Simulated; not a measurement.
Values for one crystal, relaxed and computed with an electronic-structure code at the PBE level (PAW); other levels are named.

Volume per atom: 11.05 Å³
Electronic character: metallic (no gap)
Density of states at the Fermi level: 0.49 states/eV per atom (mean over ±0.08 eV)
Pressure derivative B′: 4.4
Bulk modulus (Birch–Murnaghan fit): 179 GPa
Formation energy from the elements (no fitted shifts): -0.32 eV/atom

Task: Which of these materials gives this?
A) ScPd3C, anti-perovskite
B) B2Ir, P6/mmm (Ir on 1a, B on 2d)
C) CoNiN2, R-3m (Co on 3b, Ni on 3a, N on 6c)
D) AlNi3B, anti-perovskite

Result: D, AlNi3B, anti-perovskite

Space group Pm-3m (anti-perovskite). The start of the workflow was typed in or built on a structure type; neither database checked (COD, Materials Project) lists it. Its standing as an ambient phase is unchecked. The cell was relaxed with PBE under the symmetry of its start; its stability against distortions is not shown here. The workflow began spin-polarised and lost its moments. The references are the lowest solids computed at this level, not always the standard phases.

Potentials: the earlier of the program's two PAW sets.
